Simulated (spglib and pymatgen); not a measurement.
Film: LiAsF6, R-3, hexagonal axes (No. 148), a = b = 4.8863 Å, c = 12.9721 Å, α = β = 90.00°, γ = 120.00°.

Substrate: CaF2, Fm-3m (No. 225), a = b = c = 5.5160 Å, α = β = γ = 90.00°; face (110).

Problem. How well do low-index faces of LiAsF6 match CaF2 (110)? Give a small common cell within about 3 % in length and 1 % in angle.

Solution. Several could match; the one computed here: lattice matching after Zur and McGill, cells up to 250 Å², about 3 % in length and 1 % in angle, strain as put on the film; geometry alone, chemistry at the interface ignored.

```json
[
 {"film face": "(001)", "film meshes": "none", "substrate meshes": "–", "area (Å²)": "–", "side 1 (Å)": "–", "side 2 (Å)": "–", "angle (°)": "–", "strain 1 (%)": "–", "strain 2 (%)": "–"},
 {"film face": "(100)", "film meshes": "none", "substrate meshes": "–", "area (Å²)": "–", "side 1 (Å)": "–", "side 2 (Å)": "–", "angle (°)": "–", "strain 1 (%)": "–", "strain 2 (%)": "–"},
 {"film face": "(110)", "film meshes": "none", "substrate meshes": "–", "area (Å²)": "–", "side 1 (Å)": "–", "side 2 (Å)": "–", "angle (°)": "–", "strain 1 (%)": "–", "strain 2 (%)": "–"},
 {"film face": "(012)", "film meshes": "8", "substrate meshes": "9", "area (Å²)": "193.6", "side 1 (Å)": "9.55", "side 2 (Å)": "20.27", "angle (°)": "90.0", "strain 1 (%)": "-2.2", "strain 2 (%)": "-1.9"}
]
```

CaF2: Coordinates from mp-2741 of the Materials Project (computed, not measured).

Coordinates from mp-9144 of the Materials Project (computed, not measured). Worked out with spglib and pymatgen to 0.01 Å.
